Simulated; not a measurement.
### Question
Name crystals whose computed values (plane-wave PAW PBE) fall in these windows: Θ_D (K) 250 to 300; highest Γ mode, no LO–TO term (cm⁻¹) 280 to 380; G_Hill (GPa) 21 to 25.

### Answer


| crystal | Θ_D (K) | highest Γ mode, no LO–TO term (cm⁻¹) | G_Hill (GPa) |
|---|---|---|---|
| Li3In2, R-3m (Li on 6c, Li on 3a, In on 6c) | 280 | 345 | 22.5 |
Others may fit too.

Standing as an ambient phase not checked: Li3In2, R-3m (Li on 6c, Li on 3a, In on 6c). The cell was relaxed under the symmetry of its start. Scalar-relativistic: spin–orbit coupling is off unless named, which matters more the heavier the elements.

Potentials: the later of the program's two PAW sets.
